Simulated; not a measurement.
BeSe:
```cif
data_Be4Se4
_chemical_formula_sum 'Be4 Se4'
_space_group_name_H-M_alt 'F-43m'
_space_group_IT_number 216
_space_group_name_Hall 'F -4 2 3'
_cell_length_a 5.16200
_cell_length_b 5.16200
_cell_length_c 5.16200
_cell_angle_alpha 90.000
_cell_angle_beta 90.000
_cell_angle_gamma 90.000
loop_
_atom_site_label
_atom_site_type_symbol
_atom_site_symmetry_multiplicity
_atom_site_Wyckoff_symbol
_atom_site_fract_x
_atom_site_fract_y
_atom_site_fract_z
_atom_site_occupancy
Be1 Be 4 d 0.75000 0.75000 0.75000 1
Se1 Se 4 b 0.50000 0.50000 0.50000 1
```
(The calculation used a cell of 2 atoms; values per cell refer to that cell.)

Relaxed with the unnamed program at the r²SCAN level (PAW). Indices refer to the conventional cell of F-43m, a = b = c = 5.1620 Å, α = β = γ = 90.00°.

Problem. Simulate the powder diffraction pattern (Cu Kα, λ = 1.54184 Å; lines above 1 %) up to 2θ = 90°.

Solution. Simulated powder pattern, Cu Kα, λ = 1.54184 Å (kinematic, ideal powder, no thermal factors, no anomalous dispersion; the 30 strongest lines at most, above 1 %, up to 2θ = 90°):

```csv
2θ (°),d (Å),I/Imax (%),hkl
29.98,2.980,100,(111)
34.76,2.581,42,(200)
49.97,1.825,40,(220)
59.38,1.556,42,(311)
62.31,1.490,10,(222)
73.37,1.291,6.4,(400)
81.23,1.184,17,(331)
83.81,1.154,13,(420)
```

The r²SCAN relaxation kept the symmetry of its start. The volume moved by 27 % from the start of the relaxation.

Potentials: the later of the program's two PAW sets.
